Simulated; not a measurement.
Data:

MnO2:
```xyz
3
Lattice="2.8403 0.0000 0.0000 -1.4202 2.4598 0.0000 0.0000 0.0000 5.0791" Properties=species:S:1:pos:R:3 pbc="T T T"
Mn     0.0000     0.0000     2.5395
O      1.4202     0.8199     1.5897
O      0.0000     1.6399     3.4893
```
The run started spin-polarised and ended ferromagnetic.

This is the PBEsol-relaxed structure. Tensor components refer to the Cartesian frame of this cell.

### Question
All from PBEsol in a plane-wave PAW code, unless another level is named. Give the elastic constants (relaxed ions, GPa).

### Answer
C11 = 313, C12 = 60.3, C13 = 1.2, C14 = -0.6, C33 = 2.2, C44 = 0.7.

### Question
And the highest zone-centre frequency (without LO–TO term)?

### Answer
604 cm⁻¹.

Space group P-3m1 (CdI2 type). The workflow started from a Materials Project entry (that database holds measured and hypothetical structures alike); the Crystallography Open Database copy checked does not list it. It is not the phase usual at ambient conditions (space group No. 136). The PBEsol relaxation kept the symmetry of its start; of distortions, only those at the zone centre were tested. Spin order of the final state: ferromagnetic, chosen from 5 collinear starts compared on coarse meshes (ties went to the first, and starts can fall back to one state), not a proven ground state. No Hubbard U is applied. A crystal of weakly bound layers computed without a dispersion correction: the cell and the soft elastic constants depend strongly on that.

Potentials: the later of the program's two PAW sets.
